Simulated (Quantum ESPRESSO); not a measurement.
Field gradients of LiHF$_{2}$ from a PBE PAW density (pw.x of a modified build of Quantum ESPRESSO, JTH datasets) with the all-electron reconstruction of Petrilli and co-workers. The input of pw.x:

```
&CONTROL
  calculation = 'scf'
  prefix = 'x'
  pseudo_dir = './pseudo'
  outdir = './out'
  tprnfor = .true.
/
&SYSTEM
  ibrav = 0
  nat = 4
  ntyp = 3
  ecutwfc = 60
  ecutrho = 240
  occupations = 'fixed'
  nbnd = 13
/
&ELECTRONS
  conv_thr = 1e-11
/
ATOMIC_SPECIES
Li 6.940 Li.GGA_PBE-JTH.UPF
H 1.008 H.GGA_PBE-JTH.UPF
F 18.998 F.GGA_PBE-JTH.UPF
CELL_PARAMETERS angstrom
    2.547495000000    -1.534900000000     0.000000000000
    2.547495000000     1.534900000000     0.000000000000
   -2.526945000000     0.000000000000     4.201521000000
ATOMIC_POSITIONS crystal
Li     0.000000000000     0.000000000000     0.000000000000
H      0.000000000000     0.000000000000     0.500000000000
F      0.209800000000     0.209800000000     0.750700000000
F      0.790200000000     0.790200000000     0.249300000000
K_POINTS automatic
9 9 5 0 0 0
```
Geometry: a computed entry of the Materials Project; it was not checked against measured cells. It is LiHF2 in C2/m; whether this form has been observed was not checked. Stability against distortions was not tested. Forces on the atoms reach 0.13 eV/Å at this level.

Vzz is the sum of three terms, each taken along its main axis: the smooth valence density, the ions (nucleus and frozen core) with the augmentation charges of all other spheres, and the all-electron minus smooth density in the atom's own sphere. The split hangs on the datasets.  Cores are frozen. Against all-electron runs on small test molecules, this scheme's |Vzz| missed by −3 to +1 % on H, −6 to +4 % (−29 % in KF) on F.

```json
[
 {"site": "H (atom 2)", "smooth valence density": "-2.140", "ions and other spheres": "2.235", "own sphere": "[?]", "Vzz (a.u.)": "[?]"},
 {"site": "F (atoms 3, 4)", "smooth valence density": "-0.065", "ions and other spheres": "0.256", "own sphere": "[?]", "Vzz (a.u.)": "[?]"}
]
```

Complete the blanks.


- H (atom 2), own sphere: -0.007
- H (atom 2), Vzz (a.u.): 0.088
- F (atoms 3, 4), own sphere: 0.888
- F (atoms 3, 4), Vzz (a.u.): 1.079
